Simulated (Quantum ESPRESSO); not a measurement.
Band energies of GaO$_{2}$H

```
GaO2H
1.0
    2.96465     0.00000     0.00000
    0.00000     4.33356     0.00000
    0.00000     0.00000     4.90007
H O Ga
2 4 2
Cartesian
  1.48232   1.32204   0.09188
  0.00000   3.01152   2.54191
  0.00000   2.18827   3.15099
  1.48232   2.14529   0.70096
  0.00000   4.29542   1.71630
  1.48232   0.03814   4.16633
  1.48232   0.97397   2.45616
  0.00000   3.35959   0.00613
```

LDA (Quantum ESPRESSO, PseudoDojo norm-conserving, 84 Ry, without SOC); path ΓXSYΓZURTZ,YT,UX,SR; energies in eV from the valence-band maximum.

| k (1/Å) | point | band 22 | band 23 | band 24 | band 25 | band 26 | band 27 | band 28 | band 29 |
|---|---|---|---|---|---|---|---|---|---|
| 0.00 | Γ | -0.88 | -0.27 | -0.27 | -0.22 | 0.00 | 3.38 | 7.65 | 7.98 |
| 0.85 |  | -2.52 | -2.00 | -1.60 | -0.72 | -0.47 | 6.68 | 7.95 | 9.76 |
| 1.06 | X | -2.50 | -1.98 | -1.98 | -0.68 | -0.68 | 7.31 | 7.31 | 10.46 |
| 1.78 | S | -3.47 | -0.76 | -0.76 | -0.41 | -0.41 | 7.64 | 7.64 | 9.98 |
| 2.67 |  | -0.92 | -0.79 | -0.59 | -0.53 | 0.00 | 5.95 | 5.96 | 8.19 |
| 2.84 | Y | -0.97 | -0.88 | -0.57 | -0.27 | -0.02 | 5.75 | 5.76 | 7.90 |
| 3.39 |  | -0.90 | -0.60 | -0.35 | -0.25 | -0.01 | 3.72 | 7.47 | 8.07 |
| 3.57 | Γ | -0.88 | -0.27 | -0.27 | -0.22 | 0.00 | 3.38 | 7.65 | 7.98 |
| 4.21 | Z | -1.92 | -0.71 | -0.71 | -0.17 | -0.17 | 6.20 | 6.20 | 10.03 |
| 5.09 |  | -2.63 | -0.83 | -0.83 | -0.27 | -0.27 | 7.18 | 7.18 | 8.91 |
| 5.27 | U | -2.70 | -0.85 | -0.85 | -0.21 | -0.21 | 7.15 | 7.15 | 8.82 |
| 5.81 |  | -2.13 | -1.06 | -1.06 | -0.48 | -0.48 | 6.45 | 6.45 | 9.48 |
| 6.00 | R | -1.63 | -1.55 | -1.55 | -0.53 | -0.53 | 6.47 | 6.47 | 9.48 |
| 6.60 |  | -1.90 | -1.39 | -1.39 | -0.40 | -0.40 | 6.90 | 6.90 | 9.45 |
| 7.05 | T | -1.53 | -0.63 | -0.63 | -0.59 | -0.59 | 6.66 | 6.66 | 8.32 |
| 7.24 |  | -1.61 | -0.56 | -0.56 | -0.54 | -0.54 | 6.52 | 6.52 | 8.64 |
| 7.78 | Z | -1.92 | -0.71 | -0.71 | -0.17 | -0.17 | 6.20 | 6.20 | 10.03 |
| 7.78 | Y | -0.97 | -0.88 | -0.57 | -0.27 | -0.02 | 5.75 | 5.76 | 7.90 |
| 8.42 | T | -1.53 | -0.63 | -0.63 | -0.59 | -0.59 | 6.66 | 6.66 | 8.32 |
| 8.42 | U | -2.70 | -0.85 | -0.85 | -0.21 | -0.21 | 7.15 | 7.15 | 8.82 |
| 9.06 | X | -2.50 | -1.98 | -1.98 | -0.68 | -0.68 | 7.31 | 7.31 | 10.46 |
| 9.06 | S | -3.47 | -0.76 | -0.76 | -0.41 | -0.41 | 7.64 | 7.64 | 9.98 |
| 9.70 | R | -1.63 | -1.55 | -1.55 | -0.53 | -0.53 | 6.47 | 6.47 | 9.48 |

The LDA gap is direct, 3.38 eV at Γ. Another valence extremum on the path lies within 0.02 eV, too close to call.

Spin-orbit splittings are left out.

Geometry of the Materials Project entry, not relaxed at this level.

The structure is a Materials Project entry; no match was found in the copy of COD used, and its stability was not checked.

Letters of k points follow the standard setting of the lattice, whose axes may be ordered differently from the printed cell.
